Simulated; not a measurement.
VN (rock salt)

```xyz
2
Lattice="0.0000 2.0514 2.0514 2.0514 0.0000 2.0514 2.0514 2.0514 0.0000" Properties=species:S:1:pos:R:3 pbc="T T T"
N      0.0000     0.0000     0.0000
V      2.0514     2.0514     2.0514
```

The relaxed cell is deformed in two ways at once: its volume V is scaled, and at that volume it is stretched along z (the c axis of the conventional cell) so that c/a changes. Fractional atomic positions are held.

These are r2SCAN (plane waves to 500 eV, PAW, scalar-relativistic) values and carry that method's errors. k mesh 19×19×19 (Γ-centred), Fermi-Dirac smearing 0.05 eV. The energy includes the smearing's −TS. The magnetisation changes by over a third across the map, so nothing is fitted. With partly filled bands, the response to shear is sensitive to the k mesh, so small differences along c/a are uncertain. Relaxed VN ends ferromagnetic. VN was relaxed with its symmetry unable to fall. Other magnetic orders were not checked, so this need not be the ground state. The last digit holds for this mesh only.

Changes of ΔE (kJ/mol of atoms) from the point V/V₀ = 1.000, (c/a)/(c/a)₀ = 1.000 when one coordinate moves alone (two changes are said to add if the coupling is within 5 % of the smaller one, nearly so within 20 %):

```csv
point,change
"V/V₀ = 1.000, (c/a)/(c/a)₀ = 0.880",12.36
"V/V₀ = 1.000, (c/a)/(c/a)₀ = 0.920",4.87
"V/V₀ = 1.000, (c/a)/(c/a)₀ = 0.960",1.30
"V/V₀ = 0.920, (c/a)/(c/a)₀ = 1.000",6.19
"V/V₀ = 0.947, (c/a)/(c/a)₀ = 1.000",2.59
"V/V₀ = 0.973, (c/a)/(c/a)₀ = 1.000",0.61
"V/V₀ = 1.027, (c/a)/(c/a)₀ = 1.000",0.24
"V/V₀ = 1.053, (c/a)/(c/a)₀ = 1.000",1.00
"V/V₀ = 1.080, (c/a)/(c/a)₀ = 1.000",2.35
"V/V₀ = 1.000, (c/a)/(c/a)₀ = 1.040",1.19
"V/V₀ = 1.000, (c/a)/(c/a)₀ = 1.080",4.31
"V/V₀ = 1.000, (c/a)/(c/a)₀ = 1.120",9.00
```

**Question.** Do the two effects add at V/V₀ = 1.053, (c/a)/(c/a)₀ = 1.080? Give the computed change.

**Answer.** The sum of the single changes is 1.00 + (4.31) = 5.31; the calculation gives 3.71, so the coupling contributes -1.60 (over 20 % of the smaller single change, not additive).

**Question.** Do the two effects add at V/V₀ = 1.080, (c/a)/(c/a)₀ = 0.960? Give the computed change.

**Answer.** The sum of the single changes is 2.35 + (1.30) = 3.65; the calculation gives 2.28, so the coupling contributes -1.37 (over 20 % of the smaller single change, not additive).

(A scan under strain: stresses follow from slopes of the energy per volume, elastic moduli from its curvatures.)
